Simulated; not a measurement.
Rb2NaScCl6 in space group Fm-3m (No. 225; Rb on 8c, Na on 4b, Sc on 4a, Cl on 24e) under volume change, the unnamed program at the r²SCAN level (PAW), atoms relaxed in a fixed cubic cell at each volume.

```json
[
 {"V (Å³/atom)": "25.373", "E − E(relaxed) (meV/atom)": "20.6", "P (GPa)": "2.92", "gap on the k-mesh (eV)": "4.45"},
 {"V (Å³/atom)": "26.210", "E − E(relaxed) (meV/atom)": "8.5", "P (GPa)": "1.75", "gap on the k-mesh (eV)": "4.43"},
 {"V (Å³/atom)": "27.046", "E − E(relaxed) (meV/atom)": "2.0", "P (GPa)": "0.79", "gap on the k-mesh (eV)": "4.41"},
 {"V (Å³/atom)": "27.883", "E − E(relaxed) (meV/atom)": "0.0", "P (GPa)": "-0.01", "gap on the k-mesh (eV)": "4.39"},
 {"V (Å³/atom)": "28.719", "E − E(relaxed) (meV/atom)": "1.8", "P (GPa)": "-0.65", "gap on the k-mesh (eV)": "4.38"},
 {"V (Å³/atom)": "29.556", "E − E(relaxed) (meV/atom)": "6.6", "P (GPa)": "-1.18", "gap on the k-mesh (eV)": "4.36"},
 {"V (Å³/atom)": "30.392", "E − E(relaxed) (meV/atom)": "14.0", "P (GPa)": "-1.62", "gap on the k-mesh (eV)": "4.35"}
]
```

### Question
What does a third-order Birch–Murnaghan fit give for V₀, B₀ and B′?

### Answer
V₀ = 27.88 Å³/atom, B₀ = 23.9 GPa, B′ = 5.6.

### Question
How does the gap respond to pressure near equilibrium?

### Answer
dE_g/d ln V ≈ -0.5 eV, so dE_g/dP = −(dE_g/d ln V)/B₀ ≈ 23 meV/GPa (for the gap sampled on this mesh).

The first step of the workflow began from a Materials Project structure, measured or hypothetical; the Crystallography Open Database copy checked does not list it. Its standing as an ambient phase is unchecked. Symmetry was held in the r²SCAN relaxation; whether a distortion lowers the energy is not shown. The run is not spin-polarised. Scalar-relativistic: spin–orbit coupling is off unless named, which matters more the heavier the elements.

Potentials: the later of the program's two PAW sets.
